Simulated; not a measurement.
A comparison from first-principles data. Surface loss at microwave frequencies, Drude damping in the near infrared and electronic heat conduction all follow from the resistivity and the plasma energy of a metal.

The yardstick is fcc Al. Frequency 100 GHz, photon energy 1.2 eV, T = 300 K, Lorenz number 2.44×10⁻⁸ WΩ/K². All rows are cubic metals, run without spin polarisation.

Where the numbers come from: resistivity, plasma energy, N(E_F): PBEsol, Boltzmann equation with harmonic phonons, 300 K, mean over directions.

Whether these are the forms stable at ambient conditions was not checked: IrSn2 (Fm-3m, cF12); Be2B (Fm-3m, cF12); LaPd3 (Cu3Au type); Pt3Zn (Cu3Au type). Spin–orbit coupling is left out unless named.

The figures follow from the printed values by these rules: R_s = √(πfμ₀ρ) = 6.283 mΩ × √(f ρ); ħγ = ħε₀ω_p²ρ = 0.1345 meV × (ħω_p)² ρ; quality = ω/γ; κ_e = L₀T/ρ = 732/ρ.

```
crystal              ρ (μΩ·cm)  ħω_p (eV)  N(E_F) (states/eV/atom)  surface resistance (mΩ)  damping ħγ (meV)  Drude quality  electronic κ (W/(m·K))
-------------------  ---------  ---------  -----------------------  -----------------------  ----------------  -------------  ----------------------
IrSn2 (Fm-3m, cF12)         16        5.9                     0.47                      250              74.9             16                      46
Be2B (Fm-3m, cF12)         4.8        8.9                     0.25                      140              51.1             23                     150
fcc Al, reference          2.3       12.4                     0.40                       95              47.6             25                     320
LaPd3 (Cu3Au type)         7.5        4.5                     0.23                      170              20.4             59                      98
Pt3Zn (Cu3Au type)          14        6.4                     0.95                      240              50.1             24                      52
```

Task: Check the column «damping ħγ (meV)» against the rules: one row is wrong, and what depends on it inherits the slip. Find and correct it.

Result: The row of Pt3Zn (Cu3Au type) shows 50.1. From its own inputs, ħγ = 0.1345 × 6.4² × 14 = 77.1 meV. Carried on: Drude quality: 1200/77.1 = 16. The other rows agree with the rules.

With the correction: In order of Drude quality, highest first: LaPd3 (Cu3Au type) (59 ± 11), fcc Al (25 ± 4.7) ≈ Be2B (Fm-3m, cF12) (23 ± 4.4), IrSn2 (Fm-3m, cF12) (16 ± 3.0) ≈ Pt3Zn (Cu3Au type) (16 ± 3.0). The ± follows from allowances picked for this note (resistivity 12 %, plasma energy 4 %, 12 % for the model), carried to first order and added in quadrature; ≈ joins neighbours closer than their two ± added in quadrature. On this figure 1 of 4 candidates do clearly better than the reference.

Only phonon scattering is included, so films lose more. Interband absorption, often the larger optical loss, is outside the Drude quality. Resistivities move by up to 12 % from half the mesh. The rows are a sample of cubic metals; oxides, V to Ni (no spin in these runs) and Tl, Pb, Bi were not drawn. Limits of the draw: cubic metals without O, V to Ni, Tl, Pb or Bi. As a rule kept out of such tables: 4f compounds, open-shell compounds run without a Hubbard term, cells found unstable in the tests at hand, cells close to a higher symmetry, and runs set to a pressure or over 12 % in volume from the crystal's fullest run.
